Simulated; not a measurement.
The relaxed structure here is a generated cell of W: the first start was made by placing the elements on the sites of a structure type, and the end was not matched to a known phase here, so it may be hypothetical. Known forms of W include space group No. 229.

The end point of a relaxation of W. Computed with PBE (plane waves to 420 eV, PAW, scalar-relativistic).

```
CELL_PARAMETERS angstrom
      1.31201    -2.60697     0.00000
      1.31201     2.60697     0.00000
      0.00000     0.00000     4.82275
ATOMIC_POSITIONS crystal
  W  0.84677 0.15323 0.25000
  W  0.15323 0.84677 0.75000
```

Problem. Find the space group and the Wyckoff positions (tolerance 0.01 Å).

Solution. Space group Cmcm (No. 63); a = 2.624 Å, b = 5.214 Å, c = 4.823 Å, α = β = γ = 90.00°

```
atom  site  symmetry       x       y       z
----  ----  --------  ------  ------  ------
W       4c       m2m  0.0000  0.1532  0.7500
```

This is the AFLOW prototype A_oC4_63_c (A20).

Problem. Give the shortest distances between elements (the closest pairs, up to four, under 3.6 Å).

Solution. W–W 2.62 Å.

```yaml
volume_per_atom: 16.50 Å³
band_gap: zero (metallic)
Density of states at the Fermi level: about 0.89 states/eV/atom (0.05 eV Fermi–Dirac broadening, 20×20×10 k-mesh)
```

No spin polarisation in the result.

The run could not lower the symmetry of its start; a shaken copy of this end point relaxes with PBE to Im-3m (No. 229), 0.45 eV/atom lower.
